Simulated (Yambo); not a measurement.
**Bethe-Salpeter results for WSe$_{2}$ monolayer at -3 % biaxial strain**

```xyz
3
Lattice="3.1731 0.0000 0.0000 -1.5866 2.7480 0.0000 0.0000 0.0000 16.3000" Properties=species:S:1:pos:R:3 pbc="T T T"
Se     0.0000     0.0000    -1.7116
Se     0.0000     0.0000     1.7116
W      0.0000     1.8320     0.0000
```

The PBEsol cell relaxed from Materials Project entry mp-1821 was given a biaxial strain of -3 % in the plane, and the atoms were relaxed again, with the Coulomb interaction truncated along z.

BSE in Yambo on norm-conserving PBE (stringent potentials; Quantum ESPRESSO, 104 Ry, no spin-orbit coupling) bands: 18×18×1 mesh, 6 valence and 4 conduction bands, static screening with 60 bands and a 3 Ry block, scissor 0.86 eV, Tamm-Dancoff, stochastic integration of W near q = 0; field along x.

```
state  energy (eV)  states within 2 meV  relative strength   class  main transitions
-----  -----------  -------------------  -----------------  ------  ----------------
1             2.49                    2               0.36  strong   VB → CB (100 %)
2             2.50                    1             < 0.01    dark   VB → CB (100 %)
3             2.51                    2               0.05  strong   VB → CB (100 %)
4             2.53                    3               1.00  strong   VB → CB (100 %)
5             2.67                    5               0.02    weak   VB → CB (100 %)
6             2.67                    1             < 0.01    dark   VB → CB (100 %)
7             2.68                    2               0.04    weak   VB → CB (100 %)
8             2.68                    4               0.01    weak   VB → CB (100 %)
9             2.70                    2               0.19  strong   VB → CB (100 %)
10            2.71                    1             < 0.01    dark   VB → CB (100 %)
```

These are vertical excitations (zero momentum); the indirect quasiparticle gap, about 2.22 eV, is smaller than the direct one (3.00 eV on the GW mesh). The direct quasiparticle gap on this mesh is 3.00 eV; counted from there, state 1 is bound by 0.52 eV. Convergence with the mesh was not shown.

Spin singlets only. Strengths are relative to the strongest of the lowest states of this run; strong means a line over 3 % of the spectrum's maximum, dark under 0.03 %. Absolute energies carry the error of the G0W0 scissor, whose convergence isn't established.

Spin-orbit coupling is left out, which matters for elements this heavy: edges can move by tenths of an eV.
